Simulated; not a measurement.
# How much do the gradients of Sb2Pt depend on the method?

Cell: a COD entry, ions relaxed with PBE at fixed cell.

```cif
data_Sb2Pt
_symmetry_space_group_name_H-M 'Pa-3'
_symmetry_Int_Tables_number 205
_cell_length_a 6.4400
_cell_length_b 6.4400
_cell_length_c 6.4400
_cell_angle_alpha 90.000
_cell_angle_beta 90.000
_cell_angle_gamma 90.000
loop_
_atom_site_label
_atom_site_type_symbol
_atom_site_symmetry_multiplicity
_atom_site_Wyckoff_symbol
_atom_site_fract_x
_atom_site_fract_y
_atom_site_fract_z
Sb Sb 8 c 0.3745 0.3745 0.3745
Pt Pt 4 a 0.0000 0.0000 0.0000
```

One atom of each set is listed.

First run. The numbers come from a DFT calculation (PBE, plane waves and PAW, scalar-relativistic, 420 eV cutoff, Γ-centred 5×5×5 k-points, Fermi–Dirac smearing 0.05 eV).

| site | V_zz (10²¹ V/m²) | η |
| --- | --- | --- |
| Sb | 6.57 | 0.00 |
| Pt | -6.99 | 0.00 |

Second run. The same atoms and settings, except that the functional is r2SCAN and the cutoff is 500 eV.

(1) Given the first result, estimate the second.

## Answers

(1) 

| site | V_zz | η | change of V_zz |
| --- | --- | --- | --- |
| Sb | 6.64 | 0.00 | +0.07 |
| Pt | -7.33 | 0.00 | -0.34 |

The largest change of V_zz is on Pt, from -6.99 to -7.33. In per cent, |V_zz| changes by +1 on Sb, +5 on Pt (all sites that start above 2).

With no gap above 0.1 eV, as in a metal, the gradients can converge slowly in k. Spin–orbit coupling is left out, which by the program's warning shifts gradients at and beside heavy atoms such as Pt by some per cent, and by up to a factor of two.
For the first run: At this cell the PBE pressure is 6 GPa, so with PBE the cell would grow if it were relaxed. With these PAW files V_zz is typically within 2 to 3 % of all-electron values, but misses above 10 % occur on Sb.
For the second run: With these PAW files V_zz is typically within 2 to 3 % of all-electron values, but misses above 10 % occur on Pt, Sb.

Timing: of two timed runs behind this (inputs of 12 atoms), the shorter needed 49 s of wall time and the longer 52 s, on one thread of Arm Neoverse V2. Launch command: `dft run input.yaml --threads 1 --pin off --max-ram 3072MiB --backend cpu --events-out ev --progress --plain --runs-dir out`. The hosts were shared, and the program was a development build.
